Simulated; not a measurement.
A plane-wave DFT run (scalar-relativistic PAW potentials unless the input names others): input and command.

```yaml
crystal:
  lattice:
    - [4.6784428687, 0.0, 0.0]
    - [-2.3392214344, 4.0516503745, 0.0]
    - [0.0, 0.0, 5.5057817082]
  atoms:
    - { symbol: Mg, position: [0.0, 0.0, 0.0] }
    - { symbol: Zn, position: [0.0, 0.0, 0.5] }
    - { symbol: Zn, position: [0.3333333333, 0.6666666667, 0.0] }
    - { symbol: Zn, position: [0.6666666667, 0.3333333333, 0.0] }
basis:
  ecutwfc: 420
kpoints:
  mp_grid: { grid: [12, 12, 8] }
hamiltonian:
  xc: pbe
scf:
  occupations: { method: gaussian, width: 0.1 }
  max_iter: 60
output:
  forces: true
  EIGENVALUES: true
  stress: true
```

```bash
dft run input.yaml --threads 1 --pin off --max-ram 2560MiB --backend cpu --events-out ev --progress --plain --runs-dir out
```

Task: What is wrong with this input?

Result: The program refuses it, because of a misspelt key (the key output.eigenvalues typed as EIGENVALUES). With the key spelt rightly it is accepted.

Abridged log:
```
Error: YAML parse error: error: line 22 column 3: unknown field `EIGENVALUES`, expected one of write_density, write_potential, write_potential_components, volumetric_format, write_bands, fatbands, populations, hubbard, elf, band_densities, bader, dos, optics, efg, charged_corrections, wannier, polarization, topological_invariants, transmission, current_voltage, crpa, pair_interaction, rpa_energy, embedding, core_levels, xc_energy_on_converged_density, boltztrap, local_orbitals, orbitals, eigenstates, states_by_energy, atomic_orbital_hamiltonian, active_space, given_orbital_levels, support_matr ...
  --> <input>:22:3
   |
20 | output:
21 |   forces: true
22 |   EIGENVALUES: true
   |   ^ unknown field `EIGENVALUES`, expected one of write_density, write_potential, write_potential_components, volumetric_format, write_bands, fatbands, populations, hubbard, elf, band_densities, bader, dos, optics, efg, charged_corrections, wannier, polarization, topological_invariants, transmission, current_voltage, crpa, pair_interaction, rpa_energy, embedding, core_levels, xc_energy_on_converged_density, boltztrap, local_orbitals, orbitals, eigenstates, states_by_energy, atomic_orbital_hamiltonian, active_space, given_orbital_levels, support_matrices, forces, stress, cutoff_correction,  ...
23 |   stress: true
   |
```